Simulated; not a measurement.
What DFT gives for YTl

```
Y Tl
1.0
     0.00000    2.99428    2.99428
     2.99428    0.00000    2.99428
     2.99428    2.99428    0.00000
Y Tl
1 1
Direct
  0.50000 0.50000 0.50000
  0.00000 0.00000 0.00000
```

Single point with r2SCAN, no spin polarisation. Cutoff 500 eV, PAW datasets, 10×10×10 Γ-centred k mesh, fermi-dirac filling (width 0.1 eV).

(1) What does the stress say?

(2) What happens at the Fermi level?

(3) Give the Bader charges.

(4) What do density and ELF say about some of the short contacts?

Origin: a known structure type with other elements, at an estimated volume, so it need not be a known compound. Caveats: many states at the Fermi level without spin polarisation, so a magnetic state may lie lower.

## Answers

(1) The pressure is 8.6 GPa (compression positive), so with the atoms held at these fractions the cell would first expand.

(2) It is a metal, with about 2.9 states/eV a cell as the mean within 0.25 eV of the Fermi level, mostly Y d (60 %) and Tl p (37 %).

(3) Bader charges in e: Y +1.55, Tl -1.55. In the mean Y gives up most and Tl takes most.

(4) Y–Tl at 2.99 Å: least valence density 0.21 e/Å³ and ELF 0.20 there. These are pseudo-fields; inside the PAW spheres they differ from the all-electron ones.

The run behind this (2 atoms in its input) took 18 s of wall time on one thread (processor not recorded). The program was a development build.
